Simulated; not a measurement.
Te:
```
CELL_PARAMETERS angstrom
      0.00000     3.52825     3.52825
      3.52825     0.00000     3.52825
      3.52825     3.52825     0.00000
ATOMIC_POSITIONS crystal
  Te 0.00000 0.00000 0.00000
  Te 0.25000 0.25000 0.25000
```

Relaxed with PBEsol. Special points in fractions of this cell's reciprocal vectors: Γ (0.000, 0.000, 0.000); X (0.500, 0.000, 0.500); U (0.625, 0.250, 0.625); K (0.375, 0.375, 0.750); L (0.500, 0.500, 0.500); W (0.500, 0.250, 0.750).

### Question
List the band energies nearest the Fermi level at these points for PBEsol (plane waves, PAW).

### Answer
In eV from the Fermi level; about four levels below and three above (degenerate sets whole), none deeper than 8.9 eV; points with the same levels are listed once.

```csv
k,below,above
Γ,-3.12 -3.12 -3.12 -0.73 -0.73 -0.73,3.49 5.96 5.96
X,-4.41 -4.41 -1.69 -1.69,2.07 2.07 5.08 5.08
U,-4.76 -4.22 -1.85 -0.55,1.47 1.52 4.21
L,-3.74 -3.74 -3.59,0.24 0.24 1.70
W,-4.60 -4.60 -0.98 -0.98,1.31 1.31 4.88 4.88
```

Space group Fd-3m (diamond). The start of the workflow was typed in or built on a structure type; neither database checked (COD, Materials Project) lists it. It is not the phase usual at ambient conditions (space group No. 152). Symmetry was held in the PBEsol relaxation; its stability against distortions is not shown here. Spin–orbit coupling is left out wherever it is not named.

Potentials: the earlier of the program's two PAW sets. The files were generated under PBE; for other functionals the program regenerates the frozen cores, and for LDA and PBEsol the local potential too.
